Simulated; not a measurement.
Here is the system:

TePt:
```xyz
4
Lattice="3.6008 0.0000 0.0000 0.0000 3.4942 0.0000 0.0000 0.0000 7.2337" Properties=species:S:1:pos:R:3 pbc="T T T"
Pt     0.9002     0.0000     6.1931
Pt     2.7006     0.0000     1.0407
Te     0.9002     1.7471     2.0164
Te     2.7006     1.7471     5.2173
```

This is the PBEsol-relaxed structure.

Problem. All from PBEsol (plane waves, PAW), unless another level is named. Give the electronic character.

Solution. metallic (no gap).

Problem. Next, the formation energy from the elements (no fitted shifts)?

Solution. -0.054 eV/atom.

Problem. And the density of states at the Fermi level?

Solution. 0.38 states/eV per atom (mean over ±0.08 eV).

Space group Pmma. The start of the workflow was typed in or built on a structure type; neither database checked (COD, Materials Project) lists it. COD files the formula under space group No. 166, 194. Its standing as an ambient phase is unchecked. The PBEsol relaxation kept the symmetry of its start; whether a distortion lowers the energy is not shown. No spin polarisation was allowed. The volume moved by 16 % from the start of the relaxation. The references are the lowest solids computed at this level, not always the standard phases. Spin–orbit coupling is left out wherever it is not named.

Potentials: the earlier of the program's two PAW sets. The files were generated under PBE; for other functionals the program regenerates the frozen cores, and for LDA and PBEsol the local potential too.
